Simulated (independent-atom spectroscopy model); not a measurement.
X-ray reflectivity of In / SrTiO₃

Simulated: specular X-ray reflectivity by Parratt recursion with Névot-Croce roughness and Henke factors; no beam divergence or background; θ is the grazing angle of incidence, not 2θ. Photon energy 10000 eV; layers from the top.

```tsv
layer	density (g/cm³)	thickness (nm)	roughness of its top (nm)
In	6.9	2.54	0.33
SrTiO₃	5.12	substrate	0.85
```

```csv
θ (°),log₁₀ R
0.1,-0.02
0.15,-0.03
0.2,-0.06
0.25,-0.18
0.3,-0.98
0.35,-1.35
0.4,-1.61
0.45,-1.83
0.5,-2.02
0.55,-2.19
0.6,-2.35
0.65,-2.50
0.7,-2.65
0.75,-2.79
0.8,-2.93
0.85,-3.07
0.9,-3.20
0.95,-3.33
1,-3.46
1.05,-3.58
1.1,-3.69
1.15,-3.80
1.2,-3.91
1.25,-4.01
1.3,-4.10
1.35,-4.19
1.4,-4.27
1.45,-4.35
1.5,-4.43
1.55,-4.51
1.6,-4.58
1.65,-4.65
1.7,-4.73
1.75,-4.80
1.8,-4.87
1.85,-4.95
1.9,-5.02
1.95,-5.10
2,-5.17
2.05,-5.24
2.1,-5.32
2.15,-5.39
2.2,-5.46
2.25,-5.53
2.3,-5.61
2.35,-5.68
2.4,-5.75
2.45,-5.82
2.5,-5.90
2.55,-5.97
```

The reflectivity stays below one half from 0.3° on. Away from its ends the grid shows no minima deeper than 0.02 in log₁₀ R, and log₁₀ R is -6.0 at 2.55°.
